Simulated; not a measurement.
Relaxing a structure of GaCo

The start is a relaxed GaCo cell, doubled along one cell vector, shaken by Gaussian noise of σ = 0.08 Å a coordinate. The structure is fully relaxed (lattice and positions, P = 0) with PBE (plane waves to 420 eV, PAW, scalar-relativistic). The first steps use a coarse 7×13×9 k-mesh.

The start:
```
GaCo
1.0
    5.55388     0.00000     0.00000
   -1.38847     2.40490     0.00000
    0.00000     0.00000     3.78679
Ga Co
2 2
Direct
  0.98992   0.97119   0.01928
  0.51152   0.05965   0.98836
  0.30981   0.27686   0.54206
  0.82595   0.31258   0.50770
```
Spin-polarised start, with parallel moments on Co.

Problem. How large is the pressure on the unrelaxed cell, and of which sign?

Solution. +3.1 GPa (positive: the cell is compressed).

Problem. What is the largest force in the starting geometry, and on which atom (counted from 1)?

Solution. 1.82 eV/Å, on Ga2 (atoms numbered as listed).

Problem. By how much does the energy per atom fall from start to end?

Solution. 0.07 eV/atom.

Problem. Does it find its way back to the structure it was made from?

Solution. It returns to the parent structure, P-6m2 (No. 187).

Problem. What band gap does the relaxed structure have at this level?

Solution. Zero (metallic).

The end point of the relaxation:

```cif
data_CoGa
_chemical_formula_sum 'Ga1 Co1'
_space_group_name_H-M_alt 'P-6m2'
_space_group_IT_number 187
_space_group_name_Hall 'P -6 2'
_cell_length_a 2.77701
_cell_length_b 2.77701
_cell_length_c 3.78670
_cell_angle_alpha 90.000
_cell_angle_beta 90.000
_cell_angle_gamma 120.000
loop_
_atom_site_label
_atom_site_type_symbol
_atom_site_symmetry_multiplicity
_atom_site_Wyckoff_symbol
_atom_site_fract_x
_atom_site_fract_y
_atom_site_fract_z
_atom_site_occupancy
Ga1 Ga 1 c 0.33333 0.66667 0.00000 1
Co1 Co 1 b 0.00000 0.00000 0.50000 1
```

Final values are on a 19×19×12 k-mesh of the relaxed cell. Spin state reached: ferromagnetic (net 0.36 μB/atom), from parallel starting moments; other spin orders were not run from this start.

The relaxed structure here is a generated cell of GaCo: the first start was made by placing the elements on the sites of a structure type, and the end was not matched to a known phase here, so it may be hypothetical.
